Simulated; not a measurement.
Q: Formation energy from PBEsol minus that from r²SCAN (eV/atom), each on its own relaxed cell (plane waves, PAW; no spin–orbit coupling, no Hubbard U), over 21 phases of the class «oxides of main-group metals» (taken broadly: oxides of Si, Zn and Cd and a hydrogen phosphate are counted in): what sign and size do you expect?

A: Mean 0.15 eV/atom, median 0.18 eV/atom, mean absolute 0.16 eV/atom; eight in ten lie between 0.09 and 0.22 eV/atom, and 95 % are above zero.

Some cases that may be named, with their rank among the 21 from the lowest: SnO, zinc blende -0.08 eV/atom (rank 1); CsPH2O4, P2_1 (Pearson symbol mP16) 0.05 eV/atom (rank 2); ZnCdO2, P3m1 (Zn on 1a, Cd on 1c, O on 1c, O on 1a) 0.17 eV/atom (rank 10); SiO2, P4_12_12 (Si on 4a, O on 8b) 0.18 eV/atom (rank 12); Mg2ZnO3, P-3m1 (Mg on 2d, Zn on 1a, O on 2d, O on 1b) 0.20 eV/atom (rank 17); MgO, rock salt 0.22 eV/atom (rank 19).

The phases are those computed here (of each formula those with measured values and the lowest at some level), not a balanced benchmark, and neither functional is the truth. Pairs that end in unlike spin orders or unlike minima (c/a over 6 % apart, 30 % for weakly bound crystals), magnets with 4f shells, solids of gases and phases set aside for tests are left out.

Typed or built starts, not in the databases checked: SnO, zinc blende. Not the usual ambient phase: SnO, zinc blende; SiO2, P4_12_12 (α-cristobalite; the usual one is quartz). Standing as an ambient phase not checked: CsPH2O4, P2_1 (Pearson symbol mP16); ZnCdO2, P3m1 (Zn on 1a, Cd on 1c, O on 1c, O on 1a); Mg2ZnO3, P-3m1 (Mg on 2d, Zn on 1a, O on 2d, O on 1b). Perhaps ordered models of mixed-site phases: Mg2ZnO3, P-3m1 (Mg on 2d, Zn on 1a, O on 2d, O on 1b). Unstable at this level: SnO, zinc blende with PBEsol; SnO, zinc blende with r²SCAN. All cells were relaxed under the symmetry of their starts (and spin orders); stability against distortions was not tested throughout. Scalar-relativistic: spin–orbit coupling is off unless named, which matters more the heavier the elements.

Potentials: the later of the program's two PAW sets.

The program is a plane-wave DFT code.

Formation energies count from the lowest solids of the elements computed at the same level, not from gases.
